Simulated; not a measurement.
In r²SCAN in a plane-wave PAW code, Li in the hcp (Mg type) structure (P6_3/mmc) relaxes to a = 3.093 Å, c = 5.064 Å. Li has 12 nearest neighbours from 3.09 Å (anticuboctahedral).

Electronic character: metallic (no gap).

The first step of the workflow began from a Materials Project structure, measured or hypothetical; the Crystallography Open Database files this formula in space group No. 194, but the cells were not matched. It is not the phase usual at ambient conditions (space group No. 229). The cell was relaxed with r²SCAN under the symmetry of its start; whether a distortion lowers the energy is not shown. Axis ratios of metals converge slowly with the k-mesh, so a and c are less sure than the volume.

Potentials: the later of the program's two PAW sets.
